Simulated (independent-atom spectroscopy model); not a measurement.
# NaCrH₈N₂F₆: photoelectron survey

Material: NaCrH₈N₂F₆, density 2.321 g/cm³ (from a DFT-relaxed cell). Simulated survey. Each area is atoms × Dirac-Hartree-Slater cross section × dipole angular factor (unpolarised light) × TPP-2M mean free path, with flat transmission and tabulated elemental binding energies, so there are no chemical shifts. The TPP-2M gap parameter is set to 0, which shortens the paths if the solid is an insulator. Listed are full shells bound by more than 14 eV, with kinetic energy above 150 eV and area above 1 % of the strongest (a doublet is listed only if both partners pass the cuts on binding and kinetic energy, and then whole if its stronger partner passes 1 %); Auger lines and the 2s levels of N, O and F are left out, and shallow levels are bands in real solids.

Conditions: photon energy 1486.7 eV, 60° between source and analyser.

```
binding energy (eV)  assignment  relative intensity
               30.5       Na 2p                 1.1
               42.2       Cr 3p                 6.7
               63.5       Na 2s                 2.5
               74.1       Cr 3s                 3.5
              401.6        N 1s                17.1
              574.1    Cr 2p3/2                30.6
              583.8    Cr 2p1/2                15.7
              685.4        F 1s               100.0
              696.0       Cr 2s                14.9
             1070.8       Na 1s                20.4
```

Task: How do the shares of the listed intensity compare with the atomic fractions?

Result: F: 47.1 % of the intensity, 33.3 % of the atoms; Cr: 33.6 % of the intensity, 5.6 % of the atoms; Na: 11.3 % of the intensity, 5.6 % of the atoms; N: 8.0 % of the intensity, 11.1 % of the atoms. Subshell cross sections and mean free paths differ from peak to peak. No peak is listed for H (not excited, outside the range or under the cut).
